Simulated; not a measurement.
CoCl$_{2}$:
```
CELL_PARAMETERS angstrom
      1.77425     1.02437     5.98600
     -1.77425     1.02437     5.98600
      0.00000    -2.04873     5.98600
ATOMIC_POSITIONS crystal
  Co 0.00000 0.00000 0.00000
  Cl 0.74016 0.74016 0.74016
  Cl 0.25984 0.25984 0.25984
```
The run started spin-polarised and ended ferromagnetic.

Relaxed with r²SCAN.

Which orbitals make up the states near the band edges in r²SCAN (plane waves, PAW)?

Top 1 eV of the valence band: Co 3d 63 %, Cl 3p 36 %. Bottom 1 eV of the conduction band: Co 3d 94 %. Projections are on Löwdin-orthogonalised atomic valence shells; empty p or d shells of many metals are not among them.

Tabulate the density of states.

States/eV per cell of 3 atoms, in 0.25 eV bins, energy from the valence-band maximum.

| E (eV) | total | Cl 3p | Co 3d | Co 4s |
|---|---|---|---|---|
| -5.82 | 0.00 | 0.00 | 0.00 | 0.00 |
| -5.57 | 0.37 | 0.27 | 0.04 | 0.06 |
| -5.32 | 1.38 | 0.99 | 0.16 | 0.20 |
| -5.07 | 2.71 | 1.87 | 0.44 | 0.32 |
| -4.82 | 4.98 | 3.29 | 1.28 | 0.28 |
| -4.57 | 4.03 | 2.27 | 1.54 | 0.13 |
| -4.32 | 5.30 | 3.59 | 1.48 | 0.10 |
| -4.07 | 3.67 | 2.04 | 1.51 | 0.04 |
| -3.82 | 1.85 | 1.16 | 0.62 | 0.03 |
| -3.57 | 1.58 | 1.05 | 0.46 | 0.03 |
| -3.32 | 3.27 | 1.93 | 1.25 | 0.03 |
| -3.07 | 5.34 | 3.92 | 1.30 | 0.03 |
| -2.82 | 6.57 | 4.92 | 1.53 | 0.02 |
| -2.57 | 4.06 | 2.96 | 1.03 | 0.01 |
| -2.32 | 2.73 | 2.13 | 0.57 | 0.00 |
| -2.07 | 3.66 | 1.91 | 1.71 | 0.02 |
| -1.82 | 4.74 | 2.14 | 2.52 | 0.03 |
| -1.57 | 3.68 | 1.71 | 1.93 | 0.01 |
| -1.32 | 0.13 | 0.11 | 0.01 | 0.00 |
| -1.07 | 0.92 | 0.55 | 0.35 | 0.00 |
| -0.82 | 3.24 | 2.02 | 1.18 | 0.00 |
| -0.57 | 5.33 | 2.32 | 2.94 | 0.02 |
| -0.32 | 3.13 | 0.62 | 2.46 | 0.02 |
| -0.07 | 3.36 | 0.40 | 2.94 | 0.00 |
| 0.18 | 0.00 | 0.00 | 0.00 | 0.00 |
| 0.43 | 0.00 | 0.00 | 0.00 | 0.00 |
| 0.68 | 0.00 | 0.00 | 0.00 | 0.00 |
| 0.93 | 0.00 | 0.00 | 0.00 | 0.00 |
| 1.18 | 0.00 | 0.00 | 0.00 | 0.00 |
| 1.43 | 0.00 | 0.00 | 0.00 | 0.00 |
| 1.68 | 4.00 | 0.13 | 3.80 | 0.01 |
| 1.93 | 0.00 | 0.00 | 0.00 | 0.00 |
| 2.18 | 0.00 | 0.00 | 0.00 | 0.00 |
| 2.43 | 0.34 | 0.05 | 0.28 | 0.00 |
| 2.68 | 4.59 | 0.79 | 3.68 | 0.00 |
| 2.93 | 3.07 | 0.54 | 2.45 | 0.00 |
| 3.18 | 0.00 | 0.00 | 0.00 | 0.00 |
| 3.43 | 0.00 | 0.00 | 0.00 | 0.00 |
| 3.68 | 0.00 | 0.00 | 0.00 | 0.00 |
| 3.93 | 0.00 | 0.00 | 0.00 | 0.00 |
| 4.18 | 0.00 | 0.00 | 0.00 | 0.00 |
| 4.43 | 0.00 | 0.00 | 0.00 | 0.00 |
| 4.68 | 0.00 | 0.00 | 0.00 | 0.00 |
| 4.93 | 0.00 | 0.00 | 0.00 | 0.00 |
| 5.18 | 0.03 | 0.00 | 0.00 | 0.02 |
| 5.43 | 0.11 | 0.02 | 0.00 | 0.07 |
| 5.68 | 0.32 | 0.05 | 0.00 | 0.18 |
| 5.93 | 0.57 | 0.09 | 0.00 | 0.31 |
| 6.18 | 1.02 | 0.17 | 0.00 | 0.55 |
| 6.43 | 1.68 | 0.30 | 0.00 | 0.91 |

Space group R-3m. The workflow started from a Materials Project entry (that database holds measured and hypothetical structures alike); the Crystallography Open Database files this formula in space group No. 166, but the cells were not matched. Its standing as an ambient phase is unchecked. The cell was relaxed with r²SCAN under the symmetry of its start; whether a distortion lowers the energy is not shown. Magnetic state: ferromagnetic, the only order run, not a proven ground state. The cell computed holds one magnetic atom, so no antiferromagnetic order was within reach. Other orbital occupations within this spin state were not tried. No Hubbard U is applied. A crystal of weakly bound layers computed without a dispersion correction: the cell and the soft elastic constants depend strongly on that.

Potentials: the later of the program's two PAW sets.
